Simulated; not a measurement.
Two runs on ThSiAu

The cell is the one relaxed in the Materials Project (mp-9164); entries there can be hypothetical. The listed cell was then made from it by scaling, straining or moving an atom.

First run: DFT, PBEsol, PAW with the program's default frozen-core files, scalar-relativistic.


```yaml
crystal:
  lattice:
    - [4.3404145928, 0.0, 0.0]
    - [-2.1702072964, 3.7589093003, 0.0]
    - [0.0, 0.0, 4.2600606661]
  atoms:
    - { symbol: Th, position: [0.0, 0.0, 0.0] }
    - { symbol: Si, position: [0.3333333333, 0.6666666667, 0.5] }
    - { symbol: Au, position: [0.6666666667, 0.3333333333, 0.5] }
kpoints:
  mp_grid: { grid: [11, 11, 10] }
scf:
  occupations: { method: fermi_dirac, width: 0.08 }
hamiltonian:
  xc: pbesol
  pseudopotentials: { kind: paw }
output:
  forces: true
  stress: true
  write_density: true
  write_potential: true
  elf: true
  volumetric_format: npy
relax:
  f_tol: 0.005
  max_steps: 80
  cell: {}
```

Result: converged; relaxed volume 21.595 Å³/atom; 34 SCF iterations in all.

Spin–orbit coupling is left out, though it moves levels of the heavy atoms by tenths of an eV or more.

The input is then changed:

```diff
@@ -15,11 +15,8 @@
   xc: pbesol
   pseudopotentials: { kind: paw }
+  hubbard: { sites: [{ species: Au, l: d, u_eff: 6.0 }], double_counting: fll }
 output:
   forces: true
   stress: true
-  write_density: true
-  write_potential: true
-  elf: true
-  volumetric_format: npy
 relax:
   f_tol: 0.005
```

(1) Predict the outcome of the changed run.

Answers

(1) It converged; relaxed volume 22.108 Å³/atom; 31 SCF iterations in all.

Of two timed runs behind this (inputs of 3 atoms), the shorter took 68 s of wall time and the longer 82 s, on one thread of AMD EPYC 7R43 (Zen 3). Launch command: `dft run input.yaml --threads 1 --pin off --max-ram 4096MiB --backend cpu --events-out ev --progress --plain --runs-dir out`. The hosts were shared, so the times are rough. The program was a development build.
